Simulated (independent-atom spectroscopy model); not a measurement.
## CeMo₆Se₈: ion backscattering

Material: CeMo₆Se₈, density 7.123 g/cm³ (from a DFT-relaxed cell). Simulated ion backscattering from a thin film (Rutherford cross sections with L'Ecuyer screening, mean atomic weights, no energy loss or resonances); ideal resolution, and atoms about as light as the ion give no peak.

Conditions: 2 MeV ⁴He ions, scattering angle 120°.

```csv
energy (keV),assignment,relative intensity,kinematic factor,cross section (b/sr)
1718,Se,87.5,0.8588,2.64
1765,Mo,100.0,0.8823,4.03
1836,Ce,31.7,0.9178,7.66
```

Task: How do the shares of the listed intensity compare with the atomic fractions?

Result: Mo: 45.6 % of the intensity, 40.0 % of the atoms; Se: 39.9 % of the intensity, 53.3 % of the atoms; Ce: 14.5 % of the intensity, 6.7 % of the atoms. The Rutherford cross section grows roughly as Z².
